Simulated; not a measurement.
### Question
ZnTe (wurtzite, P6_3mc) is relaxed with PBE (plane waves, PAW). What lattice parameters of the conventional cell result?

### Answer
a = 4.360 Å, c = 7.172 Å.

### Question
Give the free coordinates with the occupied sites.

### Answer
In one choice of origin and axes:

```json
[
 {"atom": "Zn", "site": "2b", "symmetry": "3m.", "x": "0.3333", "y": "0.6667", "z": "0.0006"},
 {"atom": "Te", "site": "2b", "symmetry": "3m.", "x": "0.3333", "y": "0.6667", "z": "0.3744"}
]
```

### Question
Is it a metal or does it have a gap at this level?

### Answer
A gap of 1.10 eV, direct.

The first step of the workflow began from a Materials Project structure, measured or hypothetical; the Crystallography Open Database files this formula in space group No. 186, but the cells were not matched. It is not the phase usual at ambient conditions (space group No. 216). The PBE relaxation kept the symmetry of its start; whether a distortion lowers the energy is not shown. Spin–orbit coupling is left out wherever it is not named.

Potentials: the later of the program's two PAW sets.
